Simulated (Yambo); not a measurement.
Yambo run on K2Se (anti-fluorite, space group Fm-3m, No. 225). The wavefunctions are PBE (stringent potentials; Quantum ESPRESSO, PseudoDojo norm-conserving, 104 Ry, scalar-relativistic) ones on a 2×2×2 mesh (21 occupied bands); a = b = c = 5.3801 Å, α = β = γ = 60.00°.

Yambo input:

```
rim_cut
gw0
dyson
el_el_corr
HF_and_locXC
ppa
em1d
RandQpts= 1000000
RandGvec= 1 Ry
EXXRLvcs= 104 Ry
VXCRLvcs= 416 Ry
Chimod= "HARTREE"
% BndsRnXp
 10 | 165 |
%
NGsBlkXp= 12 Ry
% LongDrXp
 1.0 | 1.0 | 1.0 |
%
PPAPntXp= 27.2114 eV
% GbndRnge
 1 | 165 |
%
GTermKind= "BG"
DysSolver= "n"
ExtendOut
% QPkrange
 1 | 1 | 21 | 22 |
 3 | 3 | 21 | 21 |
%
```

k points by index: 1 = Γ, 3 = X.

Resulting energies as the program prints them:

```
#    K-point    Band    Eo [eV]    E [eV]    E-Eo [eV]    Vxc [eV]    Vnlxc [eV]    Sc|Eo [eV]    Sc|E [eV]    dSc/dw|Eo [eV]    Re(Z)    Im(Z)
#
    1    21    -0.156720    -1.378235    -1.221515    -12.24129    -15.22251    1.458236    1.759707    -6.715048    0.802067    -0.001603
    1    22    2.220451    2.427135    0.206683    -6.560009    -3.267016    -3.047903    -3.086310    -5.053187    0.843381    -0.001378
    3    21    0.000000    -1.247332    -1.247332    -12.61047    -15.63566    1.469051    1.777858    -6.736107    0.801570    -0.001592
```
(The two width columns are left out.) Convergence of these settings isn't established.

Spin-orbit coupling is not included.

Geometry relaxed with PBEsol.
